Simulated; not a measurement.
ScPtN₂:
Space group R-3m, hexagonal axes (No. 166); a = b = 3.190 Å, c = 17.959 Å, α = β = 90.00°, γ = 120.00°

```csv
atom,site,symmetry,x,y,z
Sc,3b,-3m,0.0000,0.0000,0.5000
Pt,3a,-3m,0.0000,0.0000,0.0000
N,6c,3m,0.0000,0.0000,0.1042
```
(The calculation used a cell of 4 atoms; values per cell refer to that cell.)

Relaxed at zero pressure with PBEsol in a plane-wave PAW code.

### Question
The volume is raised by 6 % and shape and atoms relax at that volume. What pressure results, and how do the axes share the change?

### Answer
-6.0 GPa; a 3.5 %, b 3.5 %, c -1.0 %; the energy rises by 16 meV/atom.

### Question
Give the new structure.

### Answer

Space group R-3m, hexagonal axes (No. 166); a = b = 3.3015 Å, c = 17.7760 Å, α = β = 90.00°, γ = 120.00°

| atom | site | symmetry | x | y | z |
|---|---|---|---|---|---|
| Sc | 3b | -3m | 0.0000 | 0.0000 | 0.5000 |
| Pt | 3a | -3m | 0.0000 | 0.0000 | 0.0000 |
| N | 6c | 3m | 0.0000 | 0.0000 | 0.1055 |

The phase is kept; no other phase was compared at this pressure.

The start of the workflow was typed in or built on a structure type; neither database checked (COD, Materials Project) lists it. Whether it is the stable phase at ambient conditions was not checked. Symmetry was held in the PBEsol relaxation; its stability against distortions is not shown here. No spin polarisation was allowed. Scalar-relativistic: spin–orbit coupling is off unless named, which matters more the heavier the elements.

Potentials: the earlier of the program's two PAW sets. The files were generated under PBE; for other functionals the program regenerates the frozen cores, and for LDA and PBEsol the local potential too.
